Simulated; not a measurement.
The relaxed structure here is a generated cell of TiAl3: the first start was made by a random draw of sites in a space group, and the end was not matched to a known phase here, so it may be hypothetical. Its Ti atoms sit in pairs only 2.00 Å apart, far closer than in titanium metal: an unusual arrangement that the random start led to, not typical of titanium aluminides. Forces at so short a contact were not checked against another method. Known forms of TiAl3 include space group No. 139.

A relaxed structure of TiAl3. Space group R-3m (No. 166). Level of theory: PBE (plane waves to 420 eV, PAW, scalar-relativistic).

Space group R-3m, hexagonal axes (No. 166); a = b = 5.2875 Å, c = 18.9029 Å, α = β = 90.00°, γ = 120.00°

```json
[
 {"atom": "Al", "site": "9d", "symmetry": ".2/m", "x": "0.5000", "y": "0.5000", "z": "0.5000"},
 {"atom": "Al", "site": "6c", "symmetry": "3m", "x": "0.0000", "y": "0.0000", "z": "0.3081"},
 {"atom": "Al", "site": "3b", "symmetry": "-3m", "x": "0.0000", "y": "0.0000", "z": "0.5000"},
 {"atom": "Ti", "site": "6c", "symmetry": "3m", "x": "0.0000", "y": "0.0000", "z": "0.0529"}
]
```
(The calculation used a cell of 8 atoms; values per cell refer to that cell.)

| Property | Result |
|---|---|
| Volume per atom | 19.07 Å³ |
| Band gap | no gap (metallic) |
| Density of states at the Fermi level | about 0.71 states/eV/atom (0.05 eV Fermi–Dirac broadening, 11×11×11 k-mesh) |
| Shortest distances | Ti–Ti 2.00 Å; Al–Ti 2.64 Å; Al–Al 2.64 Å |
| k-mesh | 11×11×11 |

Band energies at high-symmetry points (eV from the Fermi level; labels of this space group; no spin-orbit coupling), from −5 eV up to 1.4 eV:

```
point                                                                                     energies
-----  -------------------------------------------------------------------------------------------
Γ          -4.67 -3.45 -3.20 -3.20 -2.77 -2.77 -2.28 -1.06 -1.06 -1.02 -1.02 -0.31 -0.01 0.13 0.13
T      -3.88 -3.32 -3.32 -2.76 -2.76 -2.51 -1.44 -1.21 -1.19 -1.19 -0.86 -0.86 0.95 1.10 1.30 1.30
H2                             -4.19 -2.83 -2.14 -1.76 -1.63 -1.19 -1.00 -0.13 0.05 0.17 0.74 0.96
H0                             -4.19 -2.83 -2.14 -1.76 -1.63 -1.19 -1.00 -0.13 0.05 0.17 0.74 0.96
L                            -4.43 -4.38 -4.04 -2.89 -2.27 -1.76 -1.08 -1.05 -0.12 -0.02 0.11 1.36
S0                      -4.77 -4.59 -2.77 -2.09 -1.98 -1.59 -1.04 -0.97 -0.35 -0.06 0.01 0.85 1.09
S2                      -4.77 -4.59 -2.77 -2.09 -1.98 -1.59 -1.04 -0.97 -0.35 -0.06 0.01 0.85 1.09
F                              -4.56 -4.28 -1.70 -1.65 -1.38 -0.74 -0.41 -0.33 0.31 0.60 0.61 1.13
```

The run was not spin-polarised, so magnetic states were not tried.

The run could not lose the symmetry of its start, so the end can be a saddle point.
